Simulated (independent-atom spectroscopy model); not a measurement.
## X-ray reflectivity of NbN / Si

Simulated: specular X-ray reflectivity by Parratt recursion with Névot-Croce roughness and Henke factors; no beam divergence or background; θ is the grazing angle of incidence, not 2θ. Photon energy 10000 eV; layers from the top.

| layer | density (g/cm³) | thickness (nm) | roughness of its top (nm) |
| --- | --- | --- | --- |
| NbN | 7.37 | 2.06 | 0.69 |
| Si | 2.33 | substrate | 0.37 |

```csv
θ (°),log₁₀ R
0.1,-0.01
0.15,-0.03
0.2,-0.56
0.25,-0.97
0.3,-1.22
0.35,-1.43
0.4,-1.60
0.45,-1.75
0.5,-1.90
0.55,-2.04
0.6,-2.17
0.65,-2.30
0.7,-2.43
0.75,-2.57
0.8,-2.70
0.85,-2.83
0.9,-2.97
0.95,-3.11
1,-3.25
1.05,-3.40
1.1,-3.55
1.15,-3.71
1.2,-3.88
1.25,-4.05
1.3,-4.22
1.35,-4.40
1.4,-4.59
1.45,-4.77
1.5,-4.96
1.55,-5.12
1.6,-5.27
1.65,-5.39
1.7,-5.47
1.75,-5.53
1.8,-5.57
1.85,-5.60
1.9,-5.63
1.95,-5.67
2,-5.71
2.05,-5.75
2.1,-5.80
2.15,-5.86
2.2,-5.92
2.25,-5.99
2.3,-6.06
2.35,-6.13
2.4,-6.21
2.45,-6.29
2.5,-6.38
2.55,-6.46
```

The reflectivity stays below one half from 0.2° on. Away from its ends the grid shows no minima deeper than 0.02 in log₁₀ R, and log₁₀ R is -6.5 at 2.55°.
